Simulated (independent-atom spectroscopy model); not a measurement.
# X-ray reflectivity of HfO₂ / Al₂O₃

Simulated: specular X-ray reflectivity by Parratt recursion with Névot-Croce roughness and Henke factors; no beam divergence or background; θ is the grazing angle of incidence, not 2θ. Photon energy 8047.8 eV; layers from the top.

```csv
layer,density (g/cm³),thickness (nm),roughness of its top (nm)
HfO₂,8.7,40.9,0.36
Al₂O₃,3.95,substrate,0.97
```

```csv
θ (°),log₁₀ R
0.07,-0.01
0.09,-0.01
0.11,-0.02
0.13,-0.02
0.15,-0.02
0.17,-0.03
0.19,-0.03
0.21,-0.04
0.23,-0.04
0.25,-0.05
0.27,-0.06
0.29,-0.07
0.31,-0.08
0.33,-0.10
0.35,-0.14
0.37,-0.23
0.39,-0.52
0.41,-0.65
0.43,-1.02
0.45,-1.05
0.47,-1.08
0.49,-1.45
0.51,-1.51
0.53,-1.38
0.55,-1.55
0.57,-1.91
0.59,-1.85
0.61,-1.71
0.63,-1.84
0.65,-2.17
0.67,-2.22
0.69,-2.04
0.71,-2.05
0.73,-2.28
0.75,-2.53
0.77,-2.41
0.79,-2.29
0.81,-2.37
0.83,-2.62
0.85,-2.77
0.87,-2.63
0.89,-2.55
0.91,-2.65
0.93,-2.88
0.95,-2.97
0.97,-2.84
0.99,-2.78
1.01,-2.88
1.03,-3.08
1.05,-3.16
```

The reflectivity stays below one half from 0.39° on. Away from its ends the grid shows 6 minima deeper than 0.02 in log₁₀ R, and log₁₀ R is -3.2 at 1.05°.
